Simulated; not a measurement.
With DFT-PBE with PAW potentials, SnSe in the orthorhombic phase (Cmcm; Sn on 4c, Se on 4c) relaxes to a = 4.294 Å, b = 12.016 Å, c = 4.299 Å. Against the elements it lies at -0.43 eV/atom, with no fitted shifts.

The Kohn–Sham gap is 0.31 eV (indirect). The electron mass is 0.080, 1.0, 3.6 mₑ (principal values). The hole mass is 0.044, 0.11, 0.45 mₑ (principal values).

The bulk modulus is 22.0 GPa.

This is a known high-temperature phase of the composition, computed here at zero pressure and temperature. Symmetry was held in the PBE relaxation; whether a distortion lowers the energy is not shown. A crystal of weakly bound layers computed without a dispersion correction: the cell and the soft elastic constants depend strongly on that. The references are the lowest solids computed at this level, not always the standard phases. Spin–orbit coupling is left out wherever it is not named.

Potentials: the later of the program's two PAW sets.
